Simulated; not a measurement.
The cell below belongs to a search over invented structures; it isn't taken from experiment.

Input and command of a plane-wave DFT calculation:

```yaml
crystal:
  lattice:
    - [2.1631031386, 1.2488681794, 13.6049186892]
    - [-2.1631031386, 1.2488681794, 13.6049186892]
    - [0.0, -2.4977363587, 13.6049186892]
  atoms:
    - { symbol: Sn, position: [0.7006638679, 0.7006638679, 0.7006638679] }
    - { symbol: Sn, position: [0.2993361321, 0.2993361321, 0.2993361321] }
    - { symbol: Sn, position: [0.4216520541, 0.4216520541, 0.4216520541] }
    - { symbol: Sn, position: [0.5783479459, 0.5783479459, 0.5783479459] }
    - { symbol: Ge, position: [0.0, 0.0, 0.0] }
    - { symbol: Te, position: [0.8722554235, 0.8722554235, 0.8722554235] }
    - { symbol: Te, position: [0.1277445765, 0.1277445765, 0.1277445765] }
basis:
  ecutwfc: 420
kpoints:
  mp_grid: { grid: [12, 12, 12] }
  band_path:
    path:
      - [[0.0, 0.0, 0.0], [0.5, 0.5, 0.5], [0.82771574, 0.17228426, 0.5]]
      - [[0.5, -0.17228426, 0.17228426], [0.5, 0.0, 0.0], [0.0, 0.0, 0.0], [0.33614213, -0.33614213, 0.0]]
      - [[0.66385787, 0.0, 0.33614213], [0.5, 0.0, 0.5], [0.0, 0.0, 0.0]]
    npoints: 14
hamiltonian:
  xc: pbesol
scf:
  occupations: { method: gaussian, width: 0.1 }
  n_extra_bands: 17
output:
  forces: true
  stress: true
  eigenvalues: true
  populations: true
  dos: { projected: true, de: 0.02, nscf_kmesh: { grid: [15, 15, 15] } }
  bader: true
  write_density: true
  write_potential: true
  elf: true
  volumetric_format: npy
```

```bash
dft run input.yaml --threads 1 --pin off --max-ram 2560MiB --backend cpu --events-out ev --progress --plain --runs-dir out
```

Processor: Arm Neoverse V2, 1 thread, on a host shared with other jobs.

Q: Estimate time, memory and problem size.

A: About 11 min, peak memory 2.2 GiB. It solves 68 bands at 189 k points (after reduction by symmetry) with about 4293 plane waves, in 7 SCF iterations.
